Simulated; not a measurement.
TiS2 (CdI2 type)

```xyz
3
Lattice="3.4100 0.0000 0.0000 -1.7050 2.9531 0.0000 0.0000 0.0000 5.7407" Properties=species:S:1:pos:R:3 pbc="T T T"
Ti     0.0000     0.0000     0.0000
S      0.0000     1.9688     1.4060
S      1.7050     0.9844     4.3347
```

Grid over V/V₀ and (c/a)/(c/a)₀, subscript 0 meaning the relaxed cell; the conventional c axis lies along z; no internal relaxation.

Computed with r2SCAN+rVV10 (plane waves to 500 eV, PAW, scalar-relativistic). k mesh 16×16×8 (Γ-centred), Fermi-Dirac smearing 0.05 eV. Compression counts positive. As the atoms are clamped, bonds stretch with the cell, which overstates energies and stresses. As the smearing reaches across the gap at some points, the response to shear is sensitive to the k mesh, so small differences along c/a are uncertain. TiS2 is run without spin polarisation. TiS2 was relaxed with its symmetry unable to fall.

At one point of the scan the stress tensor (GPa) is:

```
   -1.9      0.0      0.0
    0.0     -1.9      0.0
    0.0      0.0      3.0
```

Problem. Which point is it?
A. V/V₀ = 1.027, (c/a)/(c/a)₀ = 1.000
B. V/V₀ = 1.053, (c/a)/(c/a)₀ = 0.920
C. V/V₀ = 0.920, (c/a)/(c/a)₀ = 0.947
D. V/V₀ = 1.000, (c/a)/(c/a)₀ = 0.947

Solution. D, V/V₀ = 1.000, (c/a)/(c/a)₀ = 0.947

(Under strain, the slope of the energy per volume gives the stress and its curvature an elastic modulus.)
